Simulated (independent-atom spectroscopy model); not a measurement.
X-ray reflectivity of MoS₂ / Be / LiF / Si

Calculated: specular X-ray reflectivity by Parratt recursion with Névot-Croce roughness and Henke factors; no beam divergence or background; θ is the grazing angle of incidence, not 2θ. Photon energy 17479.3 eV; layers from the top.

| layer | density (g/cm³) | thickness (nm) | roughness of its top (nm) |
| --- | --- | --- | --- |
| MoS₂ | 4.39 | 17.5 | 0.5 |
| Be | 1.61 | 2.96 | 0.69 |
| LiF | 2.56 | 24.4 | 0.87 |
| Si | 2.33 | substrate | 0.94 |

(θ (°), log₁₀ R): (0.060, -0.01), (0.070, -0.01), (0.080, -0.01), (0.090, -0.01), (0.100, -0.01), (0.110, -0.05), (0.120, -0.10), (0.130, -0.17), (0.140, -0.29), (0.150, -0.51), (0.160, -0.87), (0.170, -1.50), (0.180, -2.47), (0.190, -1.89), (0.200, -1.56), (0.210, -1.45), (0.220, -1.46), (0.230, -1.57), (0.240, -1.78), (0.250, -2.13), (0.260, -2.70), (0.270, -3.61), (0.280, -2.96), (0.290, -2.50), (0.300, -2.30), (0.310, -2.22), (0.320, -2.25), (0.330, -2.35), (0.340, -2.54), (0.350, -2.84), (0.360, -3.33), (0.370, -4.12), (0.380, -3.75), (0.390, -3.25), (0.400, -3.01), (0.410, -2.91), (0.420, -2.89), (0.430, -2.95), (0.440, -3.08), (0.450, -3.29)

The reflectivity stays below one half from 0.15° on. Away from its ends the grid shows 3 minima deeper than 0.02 in log₁₀ R, and log₁₀ R is -3.3 at 0.45°.
